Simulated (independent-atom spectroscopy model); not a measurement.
**Neutron scattering length density of RbLaTa₂O₇**

Material: RbLaTa₂O₇, density 6.702 g/cm³ (from a DFT-relaxed cell). Computed from tabulated neutron scattering lengths and cross sections; absorption goes as the wavelength, and magnetic scattering is left out.

Wavelength 1 Å.

| Quantity | Value |
| --- | --- |
| Scattering length density | 4.03 × 10⁻⁶ Å⁻² |
| Critical q | 0.0142 Å⁻¹ |
| Absorption coefficient | 0.163 cm⁻¹ |
| Incoherent coefficient | 0.00954 cm⁻¹ |
| N × coherent cross section (no crystal structure) | 0.326 cm⁻¹ |
| 1/e length, absorption and incoherent | 58.1 mm |
| X-ray scattering length density at Cu Kα (rₑNΣf₁, Henke) | 46.2 × 10⁻⁶ Å⁻² |
